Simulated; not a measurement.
CuCl₂ (C2/m), relaxed with PBE (plane waves, PAW): a = 8.1484 Å, b = 3.2853 Å, c = 6.7231 Å, α = 90.00°, β = 115.97°, γ = 90.00°.

- ΔH_f (eV/atom) = -0.49

Problem. The same phase is relaxed and computed with r²SCAN+D4 in the same code. What are the cell and these values now?

Solution. a = 6.9065 Å, b = 3.2695 Å, c = 6.4745 Å, α = 90.00°, β = 119.94°, γ = 90.00°.

- ΔH_f (eV/atom) = -0.58

Relaxed far from the usual cell of the phase: CuCl2, C2/m (Cu on 2a, Cl on 4i) with PBE. Standing as an ambient phase not checked: CuCl2, C2/m (Cu on 2a, Cl on 4i). Weakly bound layers, chains or molecules computed without a dispersion correction, so cells and soft constants are ill determined: CuCl2, C2/m (Cu on 2a, Cl on 4i) with PBE. All cells were relaxed under the symmetry of their starts (and spin orders); stability against distortions was not tested throughout. Rows with no word on spin ran without spin polarisation.

Potentials: the later of the program's two PAW sets.

The program is a plane-wave DFT code.

Formation energies count from the lowest solids of the elements computed at the same level, not from gases.
